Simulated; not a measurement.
Cs3Sb in space group Fm-3m (No. 225; Cs on 8c, Cs on 4b, Sb on 4a), a = b = c = 9.2194 Å, α = β = γ = 90.00°; the cell used has 4 atoms.

Relaxed with r²SCAN.

Decompose the optical modes at the zone centre into irreducible representations, and say which are infrared and Raman allowed.

Point group m-3m: Γ_opt = 2T1u + T2g. Infrared: T1u. Raman: T2g.

Assign frequencies (DFPT, plane-wave PAW r²SCAN; without the LO–TO term).

T1u 40, T2g 58, T1u 72 cm⁻¹.

The first step of the workflow began from a Materials Project structure, measured or hypothetical; the Crystallography Open Database copy checked does not list it. Whether it is the stable phase at ambient conditions was not checked. The r²SCAN relaxation kept the symmetry of its start; of distortions, only those at the zone centre were tested. Scalar-relativistic: spin–orbit coupling is off unless named, which matters more the heavier the elements.

Potentials: the later of the program's two PAW sets.
